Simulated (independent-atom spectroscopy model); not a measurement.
Simulated ion backscattering from a thin film (Rutherford cross sections with L'Ecuyer screening, mean atomic weights, no energy loss or resonances); ideal resolution, and atoms about as light as the ion give no peak. Conditions: 2.3 MeV ⁴He ions, scattering angle 170°.

**Question.** Which composition gives this spectrum?

| energy (keV) | relative intensity |
| --- | --- |
| 1848 | 6.4 |
| 2107 | 100.0 |

In this model the signal per atom, relative to the largest, is 0.193 for the peak at 1848, 1.00 for the peak at 2107.

A. TaGe₂
B. Ta₂Ge
C. Ta₅Ge₃
D. Ta₃Ge

**Answer.** D. Assignments: 1848 Ge, 2107 Ta. Intensity over signal per atom gives Ge 6.4/0.193 ≈ 33, Ta 100.0/1.00 ≈ 100, in the ratio 1 : 3.
